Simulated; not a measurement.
Relaxed TaC (rock salt):

```
TaC
1.0
    0.00000     4.47586     4.47586
    2.23793     0.00000     2.23793
    2.23793     2.23793     0.00000
C Ta
2 2
Direct
  0.00000   0.00000   0.00000
  0.50000   0.00000   0.00000
  0.25000   0.50000   0.50000
  0.75000   0.50000   0.50000
```

Scan: atom 1 (C, nearest neighbour Ta at 2.238 Å; its periodic images, 3.2 Å or more away, move with it) is displaced along Cartesian [110], direction (0.707, 0.707, 0.000) in Cartesian axes, by s. The other atoms stay.

Calculation: PBE (plane waves to 420 eV, PAW, scalar-relativistic). k mesh 7×14×14 (Γ-centred), Fermi-Dirac smearing 0.05 eV. The energy includes the smearing's −TS. With partly filled bands, energies and forces of such displacements shift with the k mesh and the smearing. Spin-orbit coupling is left out, though Ta is heavy. TaC is run without spin polarisation. TaC was relaxed with its symmetry unable to fall. ΔE is measured from the undisplaced structure. The last digit holds for this mesh only.

| s (Å) | ΔE (meV/cell) |
|---|---|
| -0.220 | 341.9 |
| -0.176 | 219.2 |
| -0.132 | 123.6 |
| -0.088 | 55.1 |
| -0.044 | withheld |
| 0.000 | 0.0 |
| 0.044 | withheld |
| 0.088 | 55.1 |
| 0.132 | 123.6 |
| 0.176 | 219.2 |
| 0.220 | 341.9 |

### Question
Fit an even polynomial form (powers 2, 4) to the given rows and predict ΔE at s = -0.044.

### Answer
Least squares on the 9 given rows: ΔE = (7108)·s² + (-922.9)·s⁴, in meV/cell with s in Å; root-mean-square residual 0.07 meV/cell. At -0.044 the fit gives 13.8 meV/cell; the calculation gives 13.8 meV/cell, the same to the digits shown. The quadratic term alone would give 13.8 meV/cell.

(A displaced cell: forces are minus the slopes of the energy, force constants its curvatures, and phonons follow from these.)
